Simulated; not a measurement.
GaAgSe2:
```cif
data_Ag4Ga4Se8
_chemical_formula_sum 'Ag4 Ga4 Se8'
_space_group_name_H-M_alt 'I-42d'
_space_group_IT_number 122
_space_group_name_Hall 'I -4 2bw'
_cell_length_a 5.91601
_cell_length_b 5.91601
_cell_length_c 11.10478
_cell_angle_alpha 90.000
_cell_angle_beta 90.000
_cell_angle_gamma 90.000
loop_
_atom_site_label
_atom_site_type_symbol
_atom_site_symmetry_multiplicity
_atom_site_Wyckoff_symbol
_atom_site_fract_x
_atom_site_fract_y
_atom_site_fract_z
_atom_site_occupancy
Ag1 Ag 4 a 0.00000 0.00000 0.00000 1
Ga1 Ga 4 b 0.00000 0.00000 0.50000 1
Se1 Se 8 d 0.27511 0.25000 0.12500 1
```
(The calculation used a cell of 8 atoms; values per cell refer to that cell.)

Relaxed with PBEsol. PBEsol (plane waves, PAW) gives a gap of 0.23 eV.

Task: What gap does HSE06 give on the same cell (PAW)?

Result: 1.35 eV, 1.12 eV more. The hybrid was solved on a coarser mesh and at special points; the gap given is the minimum over both.

| k | v1 PBEsol | c1 PBEsol | v1 HSE06 | c1 HSE06 |
|---|---|---|---|---|
| Γ | 0.00 | 0.23 | 0.00 | 1.35 |
| M | -0.96 | 2.38 | ___ | ___ |
| X | -0.53 | 1.50 | ___ | ___ |
| P | -0.75 | 1.91 | ___ | ___ |
| N | -0.49 | 2.24 | -0.53 | 3.30 |
| S0 | -0.42 | 2.27 | -0.46 | 3.28 |
| R | -0.70 | 1.76 | ___ | ___ |

Task: Top valence (v1) and lowest conduction level (c1) in eV from each method's valence maximum (which need not be a listed point): supply the withheld HSE06 values.

Result: 
- M, v1 HSE06: -1.05
- M, c1 HSE06: 3.39
- P, v1 HSE06: -0.80
- P, c1 HSE06: 2.93
- R, v1 HSE06: -0.74
- R, c1 HSE06: 2.82
- X, v1 HSE06: -0.58
- X, c1 HSE06: 2.56

Cost on shared cores: the PBEsol run (SCF on a 7×7×7 mesh, then bands and DOS) roughly 6 core-minutes, the HSE06 run (SCF on 4×4×4, then a few points) roughly 18 core-minutes; the tasks are unlike.

Symmetry was held in the PBEsol relaxation. The run is not spin-polarised. Spin–orbit coupling is left out wherever it is not named.

Potentials: the later of the program's two PAW sets.
